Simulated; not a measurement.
Input file of a DFT run on PaF3 with the program:

```yaml
crystal:
  lattice:
    - [4.6539845671, 0.0, 0.0]
    - [0.0, 4.6539845671, 0.0]
    - [0.0, 0.0, 4.6539845671]
  atoms:
    - { symbol: Pa, position: [0.0, 0.0, 0.0], spin: 1.54 }
    - { symbol: F, position: [0.5, 0.0, 0.0] }
    - { symbol: F, position: [0.0, 0.0, 0.5] }
    - { symbol: F, position: [0.0, 0.5, 0.0] }
basis:
  ecutwfc: 420
  ecutrho_ratio: 4
kpoints:
  mp_grid: { grid: [8, 8, 8] }
hamiltonian:
  xc: pbesol
scf:
  occupations: { method: gaussian, width: 0.05 }
output:
  forces: true
  stress: true
  eigenvalues: true
  populations: true
magnetization:
  spin_polarized: true
```

The start was a prototype's sites filled with these elements, not a measured cell. The ideal cubic cell shuts out tilts of the octahedra, which such structures often take.

Output, machine lines left out:

```
band count auto-derived: 27 (N_el = 34.0; filled up to band 17; 22 by the electrons, moments and atoms)
Pseudopotentials: kind: paw
Pseudopotential: Pa, paw, valence charge 13, recommended cutoff 420 eV (normal), Pa.paw
Pseudopotential: F, paw, valence charge 7, recommended cutoff 420 eV (normal), F.paw
Crystal: 4 atoms, lattice volume = 100.803 Å³
Basis set: ecut = 420 eV, 1935 PW (Γ), exchange–correlation on 64×64×64 points (8 copies of the dense FFT grid, shifted against one another)
Bands: 27, of which v1, the nominal top of the filled ones, is band 17 counted from 1 (16 counted from 0)
Symmetry: 48 space group operations
Space group: Pm-3m (ITA 221), of the structure as read, at distance tolerance 4.7e-5 Å
Magnetic group: BNS 221.92 (UNI 1594), of the structure as read, at distance tolerance 4.7e-5 Å
k-points: 35 of 512
Initial density: superposition of atomic densities (chi_scale 0.1, normalization cell, long waves kept (reshape's long-wave potential 0.01 eV rms))
Starting moments: Σ|m| = 1.54 μB on 1 of 4 sites
Initial wavefunctions: pseudopotential atomic-orbital guess
Functional: x = pbesol(κ = 0.804, μ = 0.12346), c = pbesol(β = 0.046)
```

```
SCF iter   1: F=—  HF=-15873.273491 eV  |F-HF|=—  |Δ(HF+E_count)|=         —  Δρ=5.88e-2 (↑5.88e-2 ↓4.58e-2)  dr2=1.21e1  dr2_m=1.15e-1  M=2.000 μB ∫|m|=2.121 μB
Mixer restart at iter 1: flushing history
SCF iter   2: F=—  HF=-15872.278194 eV  |F-HF|=—  |Δ(HF+E_count)|=   9.95e-1  Δρ=3.24e-2 (↑3.24e-2 ↓1.63e-2)  dr2=4.49e0  dr2_m=9.52e-2  M=1.997 μB ∫|m|=2.114 μB
SCF iter   3: F=—  HF=-15872.190091 eV  |F-HF|=—  |Δ(HF+E_count)|=   8.81e-2  Δρ=7.17e-3 (↑7.17e-3 ↓5.49e-3)  dr2=1.66e-1  dr2_m=5.58e-3  M=1.778 μB ∫|m|=1.885 μB
SCF iter   4: F=—  HF=-15872.530703 eV  |F-HF|=—  |Δ(HF+E_count)|=         —  Δρ=2.03e-2 (↑2.03e-2 ↓1.92e-3)  dr2=9.11e-2  dr2_m=9.30e-2  M=1.753 μB ∫|m|=1.868 μB
Mixer restart at iter 4: flushing history
SCF iter   5: F=—  HF=-15872.425303 eV  |F-HF|=—  |Δ(HF+E_count)|=   1.05e-1  Δρ=2.33e-3 (↑2.33e-3 ↓1.59e-3)  dr2=8.95e-3  dr2_m=1.40e-3  M=1.802 μB ∫|m|=1.908 μB
SCF iter   6: F=—  HF=-15872.429831 eV  |F-HF|=—  |Δ(HF+E_count)|=   4.53e-3  Δρ=1.01e-3 (↑9.63e-4 ↓1.01e-3)  dr2=1.60e-3  dr2_m=3.39e-4  M=1.806 μB ∫|m|=1.912 μB
SCF iter   7: F=—  HF=-15872.432580 eV  |F-HF|=—  |Δ(HF+E_count)|=   2.75e-3  Δρ=7.49e-4 (↑7.49e-4 ↓4.86e-4)  dr2=7.59e-4  dr2_m=2.05e-4  M=1.821 μB ∫|m|=1.927 μB
SCF iter   8: F=—  HF=-15872.435392 eV  |F-HF|=—  |Δ(HF+E_count)|=   2.81e-3  Δρ=3.64e-4 (↑3.64e-4 ↓1.41e-4)  dr2=2.03e-4  dr2_m=4.37e-5  M=1.843 μB ∫|m|=1.948 μB
...
SCF 1 converged in 20 iterations: F = -15872.436447 eV  dr2 = 1.26e-10
Symmetry: 12 space group operations
k-points: 65 of 512
...
SCF iter   6: F=-15872.445650 eV  HF=-15872.445650 eV  |F-HF|=6.08e-9  |Δ(HF+E_count)|=  8.19e-11  Δρ=1.86e-6 (↑1.86e-6 ↓1.54e-6)  dr2=6.98e-9  dr2_m=1.23e-10  M=1.858 μB ∫|m|=1.952 μB
SCF 2 converged in 6 iterations: F = -15872.445650 eV  dr2 = 6.98e-9
SCF iter   1: F=—  HF=-15872.445650 eV  |F-HF|=—  |Δ(HF+E_count)|=         —  Δρ=1.85e-6 (↑1.85e-6 ↓1.53e-6)  dr2=6.91e-9  dr2_m=1.23e-10  M=1.858 μB ∫|m|=1.952 μB
SCF iter   2: F=-15872.445650 eV  HF=-15872.445650 eV  |F-HF|=1.07e-9  |Δ(HF+E_count)|=   1.41e-9  Δρ=8.69e-7 (↑8.69e-7 ↓3.71e-7)  dr2=1.50e-9  dr2_m=1.51e-10  M=1.859 μB ∫|m|=1.952 μB
```

```
SCF 3 converged in 2 iterations: F = -15872.445650 eV  dr2 = 1.50e-9
SCF converged after 2 iterations
Magnetization: 1.8585 μB (17.9293 up, 16.0707 down)
Absolute magnetization: 1.9462 μB (∫|ρ↑−ρ↓|, with the PAW one-centre terms)
Per-site moments (μB) at R_I (Å): [(1.37284, 0.95988), (-0.00876, 0.95988), (-0.00876, 0.95988), (-0.00876, 0.95988)]
Free energy (F): -15872.445650 eV
E sigma→0 (E₀):  -15872.441376 eV
Entropy (-TS):   -0.008547 eV (-2.137 meV/atom)
Fermi energy:    6.889026 eV
--- Forces (eV/Å), atoms counted from 1 ---
  atom   1  Pa     0.00000000     0.00000000     0.00000000
  atom   2  F      0.00000000     0.00000000     0.00000000
  atom   3  F      0.00000000     0.00000000     0.00000000
  atom   4  F      0.00000000     0.00000000     0.00000000
--- Stress (GPa, compression-positive) ---
       -2.136604       0.047776       0.047776
        0.047776      -2.136604       0.047776
        0.047776       0.047776      -2.136604
  P = ⅓ Tr σ = -2.1366 GPa (-21.366 kbar)
--- Band table (eV; the first three rows and the last of 130) ---
  k-point 0 ↑: bands = ["-36.4794", "-20.0219", "-20.0219", "-19.9066", "-13.8118", "-13.7421", "-13.7421", "-1.4964", "-1.4964", "-1.4867", "-1.2679", "-1.2628", "-1.2628", "-0.7612", "-0.7411", "-0.7411", "5.8996", "6.6890", "7.1221", "7.3108", "7.3108", "7.5356", "7.6074", "7.6074", "7.7712", "7.7712", "7.9201"]
  k-point 1 ↑: bands = ["-36.4781", "-20.0766", "-20.0218", "-19.9263", "-13.7909", "-13.7394", "-13.5678", "-1.6110", "-1.4946", "-1.4884", "-1.2823", "-1.2785", "-1.2722", "-0.9516", "-0.7725", "-0.7598", "6.0698", "6.6801", "7.0713", "7.2289", "7.2824", "7.5876", "7.6344", "7.6643", "7.7080", "7.8478", "7.9195"]
  k-point 2 ↑: bands = ["-36.4747", "-20.2310", "-20.0214", "-19.9399", "-13.7811", "-13.7329", "-13.0970", "-2.1162", "-1.4882", "-1.4836", "-1.3243", "-1.3208", "-1.2909", "-1.2071", "-0.8114", "-0.7992", "6.5282", "6.6600", "6.9877", "7.1395", "7.2554", "7.4359", "7.6332", "7.6903", "7.7759", "8.0425", "8.0583"]
  k-point 64 ↓: bands = ["-35.5334", "-20.4215", "-20.4115", "-20.4115", "-11.7368", "-11.5414", "-11.5414", "-3.2075", "-3.2075", "-2.6454", "-2.0515", "-2.0469", "-2.0469", "-0.8647", "-0.8647", "-0.8612", "7.4748", "7.4748", "7.6370", "7.6370", "7.6812", "7.7491", "7.9421", "9.2571", "9.2672", "9.2672", "10.6240"]
--- Löwdin populations: 4 sites ---
  site symbol       q [e]    m [muB]
     0     Pa     11.8537     1.8840
     1      F      7.3492    -0.0132
     2      F      7.3492    -0.0132
     3      F      7.3492    -0.0132
```

In short (PBEsol): pressure -2.1 GPa, gap on the mesh zero (metallic), site spin moments Pa 1.37 μB.

It took about 2.1 core-minutes on a shared host.

Without a U or exact exchange the f states pile up at the Fermi level, so the metal found here may be the functional's error. These numbers lack spin–orbit coupling. The run wasn't fully tested for a lower electronic state. The order of the orbitals lowers the symmetry: the run keeps 12 of the 48 point operations that the cell and its moments have. Site moments are of spin, integrated over atomic spheres. No antiparallel order was tried.
